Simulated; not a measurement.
HfC:
```
HfC
1.0
    2.86880     0.00000     0.00000
    0.00000     2.86880     0.00000
    0.00000     0.00000     2.86880
Hf C
1 1
Direct
  0.00000   0.00000   0.00000
  0.50000   0.50000   0.50000
```

Relaxed with PBEsol. Special points in fractions of this cell's reciprocal vectors: Γ (0.000, 0.000, 0.000); X (0.000, 0.500, 0.000); M (0.500, 0.500, 0.000); R (0.500, 0.500, 0.500).

**Question.** List the band energies nearest the Fermi level at these points for DFT-PBEsol with spin–orbit coupling with PAW potentials.

**Answer.** In eV from the Fermi level; about four levels below and three above (degenerate sets whole), none deeper than 8.9 eV; points with the same levels are listed once.

```csv
k,below,above
Γ,-1.99 -1.99 -1.99 -1.99,0.96 0.96 1.32 1.32 1.32 1.32
X,-1.05 -1.05 -0.74 -0.74,7.00 7.00 7.09 7.09
M,-2.26 -2.26 -1.17 -1.17,2.10 2.10 3.12 3.12
R,-5.70 -5.70 -5.70 -5.70 -5.62 -5.62,7.31 7.31 9.26 9.26 9.26 9.26
```

Space group Pm-3m (CsCl type). A made-up cell: these elements were put on the sites of a structure type; neither database checked (COD, Materials Project) lists it. It is not the phase usual at ambient conditions (space group No. 225). The PBEsol relaxation kept the symmetry of its start. At this level the phase is mechanically unstable. The run is not spin-polarised.

Potentials: the earlier of the program's two PAW sets. The files were generated under PBE; for other functionals the program regenerates the frozen cores, and for LDA and PBEsol the local potential too.
